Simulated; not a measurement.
A starting guess for Si₂Ru:

```xyz
3
Lattice="4.2241 0.0000 0.0000 -2.1121 3.6582 0.0000 0.0000 0.0000 4.5737" Properties=species:S:1:pos:R:3 pbc="T T T"
Ru     0.0000     0.0000     0.0000
Si     0.0000     2.4388     2.2869
Si     2.1121     1.2194     2.2869
```

Q: What pressure does PBE (plane waves, PAW) find here?

A: -19.1 GPa.

Q: Cell and atoms are relaxed under the start's symmetry. What changes?

A: The volume shrinks by 42.8 % and the energy changes by -1376 meV/atom; space group P6/mmm. Structure at the end of this first relaxation, on a coarse k-mesh:
```xyz
3
Lattice="4.1220 0.0000 0.0000 -2.0610 3.5698 0.0000 0.0000 0.0000 2.7477" Properties=species:S:1:pos:R:3 pbc="T T T"
Ru     0.0000     0.0000     0.0000
Si     0.0000     2.3798     1.3739
Si     2.0610     1.1899     1.3739
```

A made-up cell: these elements were put on the sites of a structure type; neither database checked (COD, Materials Project) lists it. Its standing as an ambient phase is unchecked. The cell was relaxed with PBE under the symmetry of its start; its stability against distortions is not shown here. The run is not spin-polarised.

Potentials: the later of the program's two PAW sets.
